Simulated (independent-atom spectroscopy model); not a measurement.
# TaTlO₃: ion backscattering

Material: TaTlO₃, density 9.476 g/cm³ (from a DFT-relaxed cell). Calculated for a thin film: kinematic factor at the mean atomic weight, Rutherford cross section in the laboratory frame with L'Ecuyer screening, area = atoms × cross section. Energy loss, isotope splitting and nuclear resonances are left out, resolution is ideal, and atoms about as light as the ion give no peak.

Conditions: 0.2 MeV ¹H ions, scattering angle 165°.

```csv
energy (keV),assignment,relative intensity,kinematic factor,cross section (b/sr)
156.1,O,3.2,0.7805,2.12
195.7,Ta,82.2,0.9784,165
196.2,Tl,100.0,0.9808,201
```

Problem. How do the shares of the listed intensity compare with the atomic fractions?

Solution. Tl: 53.9 % of the intensity, 20.0 % of the atoms; Ta: 44.3 % of the intensity, 20.0 % of the atoms; O: 1.7 % of the intensity, 60.0 % of the atoms. The Rutherford cross section grows roughly as Z².
